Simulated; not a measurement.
GaN (rock salt, space group No. 225), a = b = c = 4.2681 Å, α = β = γ = 90.00°; the cell used has 2 atoms.

Relaxed with PBE.

Decompose the optical modes at the zone centre into irreducible representations, and say which are infrared and Raman allowed.

Point group m-3m: Γ_opt = T1u. Infrared: T1u. Raman: none.

Assign frequencies (DFPT, the unnamed program at the PBE level (PAW); without the LO–TO term).

T1u 210 cm⁻¹.

Space group Fm-3m (rock salt). This is a known high-pressure phase of the composition, computed here at zero pressure and temperature. Symmetry was held in the PBE relaxation; phonons on a q-mesh show no instability.

Potentials: the later of the program's two PAW sets.
